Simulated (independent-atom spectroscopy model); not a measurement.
# Angle-resolved photoemission from 0.75 nm Pd on GaN

Simulated: angle-resolved photoelectron peak ratio of a uniform film on a substrate, with effective attenuation lengths from TPP-2M inelastic mean free paths (nominal band gaps) corrected for elastic scattering by the single-scattering albedo, Dirac-Hartree-Slater cross sections, magic-angle geometry in the dipole approximation. Angles are from the surface normal. Film Pd (11.58 g/cm³) on GaN (6.15 g/cm³), photon energy 5414.7 eV, peaks Pd 2p3/2 (film) and Ga 2s (substrate).

Attenuation lengths: 2.16 nm for the film peak in the film, 3.70 nm for the substrate peak in the film and 5.36 nm in the substrate.

The ratio is R = R∞·[1 − exp(−d/(L_f cos θ))]/exp(−d/(L_s cos θ)), with L_f and L_s the first two lengths and R∞ = 3.262 the ratio of the bulk signals, which holds the third.

```
emission angle (°)  film/substrate ratio
                 0                  1.17
                10                  1.19
                20                  1.25
                30                  1.36
                40                  1.55
                45                  1.69
                50                  1.87
                55                  2.11
```
